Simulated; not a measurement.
An unnamed-code run. Input:

Unnamed-code input:
```yaml
crystal:
  lattice:
    - [-2.2226418892, 2.3864078399, 3.5121879311]
    - [2.2226418892, -2.3864078399, 3.5121879311]
    - [2.2226418892, 2.3864078399, -3.5121879311]
  atoms:
    - { symbol: P, position: [0.6109481934, 0.3609481934, 0.25] }
    - { symbol: P, position: [0.8890518066, 0.1390518066, 0.75] }
    - { symbol: N, position: [0.75, 0.3943874916, 0.6443874916] }
    - { symbol: N, position: [0.25, 0.1056125084, 0.8556125084] }
    - { symbol: O, position: [0.875190965, 0.25, 0.125190965] }
    - { symbol: O, position: [0.624809035, 0.75, 0.374809035] }
kpoints:
  mp_grid: { grid: [9, 9, 9] }
  band_path:
    path:
      - [[0.0, 0.0, 0.0], [0.5, 0.5, -0.5], [0.3501206145, 0.6498793855, -0.3501206145]]  # Γ-X-F_2
      - [[-0.3501206145, 0.3501206145, 0.3501206145], [0.0, 0.0, 0.0], [0.3654180813, -0.3654180813, 0.3654180813]]  # Σ_0-Γ-Y_0
      - [[0.6345819187, 0.3654180813, -0.3654180813], [0.5, 0.5, -0.5]]  # U_0-X
      - [[0.0, 0.0, 0.0], [0.0, 0.5, 0.0], [0.25, 0.25, 0.25], [0.5, 0.0, 0.0], [0.0, 0.0, 0.0], [0.0, 0.0, 0.5], [0.25, 0.25, 0.25]]  # Γ-R-W-S-Γ-T-W
      - [VBM, CBM]
    npoints: 10
hamiltonian:
  xc: r2scan
  pseudopotentials: { paw: { folder: ./paw }, kind: paw }
scf:
  n_extra_bands: 12
  convergence: { dr2_threshold: 0.0000000001 }
  occupations: { method: fixed }
checkpoint: { write: static.run }
output:
  forces: true
  stress: true
  eigenvalues: true
  cutoff_correction: 700 eV
  dos:
    e_range: [-15.0, 12.0]
    de: 0.05
    nscf_kmesh: { grid: [13, 13, 13] }
    projected: { site_lists: { cell: [N, O, P] } }
```

Output (shortened):

```
Pseudopotentials: kind: paw
Pseudopotential: P, paw, valence charge 5
Pseudopotential: N, paw, valence charge 5
Pseudopotential: O, paw, valence charge 6
Functional definition: r2SCAN
Crystal: 6 atoms, lattice volume = 74.516 Å³
Basis set: ecut = 500 eV, 1885 PW (Γ), exchange–correlation on 144×144×144 points (64 copies of the dense FFT grid, shifted against one another)
Bands: 28, of which v1, the nominal top of the filled ones, is band 16 counted from 1 (15 counted from 0)
Symmetry: 4 space group operations
Space group: I212121 (ITA 24), of the structure as read, at distance tolerance 4.2e-5 Å
k-points: 125 of 729 (time reversal used)
PAW frozen core: P, regenerated for the run's functional
PAW frozen core: N, regenerated for the run's functional
PAW frozen core: O, regenerated for the run's functional
Initial density: superposition of atomic densities (chi_scale 0.1, normalization cell, long waves kept (reshape's long-wave potential 0.02 eV rms))
Initial wavefunctions: pseudopotential atomic-orbital guess
Eigensolver: davidson
Functional: x = r2scan, c = r2scan; τ floored in thin density (d = 2e-4 eV/Å³)
SCF iter   1: F=—  HF=-3431.982282 eV  |F-HF|=—  |Δ(HF+E_count)|=         —  Δρ=1.46e-1  dr2=1.64e1  dr2_τ=2.04e0  ethr=3.10e-3  ⟨swp⟩=5.1  Hψ=16664  notcnv=0  defer=1096
all-band conjugate gradients solve this SCF's bands
preconditioner: auto → none
SCF iter   2: F=—  HF=-3427.832965 eV  |F-HF|=—  |Δ(HF+E_count)|=    4.15e0  Δρ=6.50e-2  dr2=1.78e0  dr2_τ=7.49e-1  ethr=3.10e-3  ⟨swp⟩=4.2  Hψ=8974  notcnv=0  defer=1200
SCF iter   3: F=—  HF=-3427.571160 eV  |F-HF|=—  |Δ(HF+E_count)|=   2.62e-1  Δρ=2.58e-2  dr2=2.03e-1  dr2_τ=2.33e-2  ethr=3.10e-3  ⟨swp⟩=3.0  Hψ=6646  notcnv=0  defer=1167
SCF iter   4: F=—  HF=-3427.629377 eV  |F-HF|=—  |Δ(HF+E_count)|=   5.82e-2  Δρ=1.11e-2  dr2=6.12e-2  dr2_τ=6.88e-3  ethr=6.35e-4  ⟨swp⟩=3.2  Hψ=5877  notcnv=0  defer=1245
SCF iter   5: F=—  HF=-3427.623438 eV  |F-HF|=—  |Δ(HF+E_count)|=   5.94e-3  Δρ=1.12e-3  dr2=4.47e-4  dr2_τ=8.85e-5  ethr=1.91e-4  ⟨swp⟩=2.1  Hψ=4950  notcnv=0  defer=1250
SCF iter   6: F=—  HF=-3427.623619 eV  |F-HF|=—  |Δ(HF+E_count)|=   1.81e-4  Δρ=3.80e-4  dr2=3.47e-5  dr2_τ=5.95e-6  ethr=1.40e-6  ⟨swp⟩=2.8  Hψ=5295  notcnv=0  defer=1250
SCF iter   7: F=—  HF=-3427.623657 eV  |F-HF|=—  |Δ(HF+E_count)|=   3.80e-5  Δρ=5.36e-5  dr2=8.65e-7  dr2_τ=1.15e-7  ethr=1.08e-7  ⟨swp⟩=2.0  Hψ=4543  notcnv=0  defer=1249
SCF iter   8: F=—  HF=-3427.623657 eV  |F-HF|=—  |Δ(HF+E_count)|=   2.83e-7  Δρ=6.65e-6  dr2=1.55e-8  dr2_τ=1.76e-9  ethr=2.70e-9  ⟨swp⟩=2.2  Hψ=5223  notcnv=0  defer=1130
SCF iter  10: F=-3427.623657 eV  HF=-3427.623657 eV  |F-HF|=4.55e-13  |Δ(HF+E_count)|=  1.56e-10  Δρ=1.40e-7  dr2=8.68e-12  dr2_τ=1.28e-12  ethr=1.00e-12  ⟨swp⟩=16.0  Hψ=27437  notcnv=0
SCF 1 converged in 10 iterations: F = -3427.623657 eV  dr2 = 8.68e-12
NSCF: frozen V_eff on 46 k-points
NSCF: frozen V_eff on 46 k-points
NSCF: frozen V_eff on 45 k-points
NSCF: frozen V_eff on 9 k-points
NSCF: frozen V_eff on 14 k-points
NSCF: frozen V_eff on 8 k-points
NSCF: frozen V_eff on 4 k-points
NSCF: frozen V_eff on 125 k-points
NSCF: frozen V_eff on 343 k-points
SCF converged after 10 iterations
Free energy (F): -3427.623657 eV
Harris-Foulkes:  -3427.623657 eV  (|F-HF|=4.55e-13)
Internal energy: -3427.623657 eV  (E = F + TS)
E sigma→0 (E₀):  -3427.623657 eV
Estimated correction to a cutoff of 700 eV: -0.014986 eV
Fermi energy:    4.189023 eV
--- Per-component energies (eV) ---
  E_band       = -149.577101
  E_kinetic    = 766.192014
  E_local      = -1810.127612  (includes V_loc(G=0)·N_el)
  E_nonlocal   = 228.946047
  E_hartree    = 648.567637
  E_xc         = -401.813735
  E_vxc        = -512.560747  (∫ρ·V_xc dr)
  E_paw        = -1723.074703  (= ΣΔE_a)
  E_vpaw       = -150.106455  (= ΣTr[D̂ρ^β])
  E_aug_tail   = 0.000604  (compensation charges beyond the density's cutoff)
  E_vtau       = 30.943827  (kinetic-family band-sum trace: ∫τ·v_τ [+ j·A + Jᵃ·Aᵃ] dr)
  E_ewald      = -1136.009214
  E_core_change = -0.304696  (= ΣΔE_core)
  E_smearing   =  0.000000  (= −TS)
  E_closure    = 0.000000  (closes the sum)
  Σ components = -3427.623657   (vs F -3427.623657, Δ=0.00e0)
  [band-id]    e_kinetic+e_local+e_nonlocal+2·e_hartree+e_vxc+e_vpaw+e_augmentation_tail+e_vtau = -149.577047   (vs E_band -149.577101, Δ=5.43e-5)
--- Forces (eV/Å), atoms counted from 1 ---
  atom   1  P      0.00000000     0.00000000    -0.00268621
  atom   2  P      0.00000000     0.00000000     0.00268621
  atom   3  N      0.00001689     0.00000000     0.00000000
  atom   4  N     -0.00001689     0.00000000     0.00000000
  atom   5  O      0.00000000    -0.00038754     0.00000000
  atom   6  O      0.00000000     0.00038754     0.00000000
  max |Σ_I F_I| component: 1.13e-17 eV/Å
--- Stress (GPa, compression-positive) ---
        0.013778       0.000000       0.000000
        0.000000      -0.014704       0.000000
        0.000000       0.000000      -0.000926
  P = ⅓ Tr σ = -0.0006 GPa (-0.006 kbar)
  The stress holds the Pulay correction. Without it, at fixed plane waves, as pw.x and ABINIT print it: P = -0.0718 GPa
  The stress includes an estimate of the error left by incomplete SCF convergence (largest component  0.0000 GPa …
--- Band table (eV; the first three rows and the last of 125) ---
  k-point 0: bands = ["-19.4865", "-17.2030", "-13.1579", "-11.6393", "-10.1035", "-5.3853", "-4.1442", "-4.0817", "-1.1403", "-0.3619", "0.7873", "0.9390", "1.9741", "2.2918", "2.9711", "3.7370", "10.0036", "10.2236", "11.9975", "13.2705", "13.3924", "14.3789", "16.5179", "16.5272", "17.0953", "17.4049", "17.9615", "18.3633"]
  k-point 1: bands = ["-19.4266", "-17.2846", "-13.1635", "-11.8867", "-9.7519", "-5.4177", "-4.2200", "-3.9194", "-1.1789", "-0.3367", "0.7422", "0.7958", "2.0474", "2.2359", "2.9353", "3.7083", "10.2147", "10.4980", "11.7550", "13.2307", "13.2986", "14.5312", "16.2025", "16.8083", "17.0367", "17.4439", "17.7384", "18.2177"]
  k-point 2: bands = ["-19.2519", "-17.5130", "-13.1764", "-12.3062", "-9.0271", "-5.5927", "-4.1522", "-3.6949", "-1.2768", "-0.2995", "0.3704", "0.6901", "2.0063", "2.2770", "2.9371", "3.6583", "10.5349", "11.0527", "11.6672", "13.1753", "13.3057", "14.6188", "15.6126", "16.1290", "16.8766", "17.8476", "18.0319", "18.3756"]
  k-point 124: bands = ["-19.1028", "-17.3705", "-14.6584", "-11.8047", "-6.6882", "-6.3478", "-4.6739", "-2.9788", "-1.2647", "-0.4913", "-0.3049", "0.8342", "1.3558", "1.5634", "2.2229", "4.1653", "11.4096", "12.0416", "12.6504", "13.1338", "14.0112", "14.0639", "14.6856", "16.3850", "16.7201", "17.4404", "17.7205", "18.4156"]
  band table: 28 of 28 bands, residual norms ≤ 1.0e-3 eV
```

Cost: around 2.8 core-minutes (rough) on shared cores.

Space group I2_12_12_1. The workflow started from a Materials Project entry (that database holds measured and hypothetical structures alike); the Crystallography Open Database copy checked does not list it. Its standing as an ambient phase is unchecked. The cell was relaxed with r²SCAN under the symmetry of its start; its stability against distortions is not shown here.

Potentials: the earlier of the program's two PAW sets. The files were generated under PBE; for other functionals the program regenerates the frozen cores, and for LDA and PBEsol the local potential too.

The unnamed code is a plane-wave DFT program.
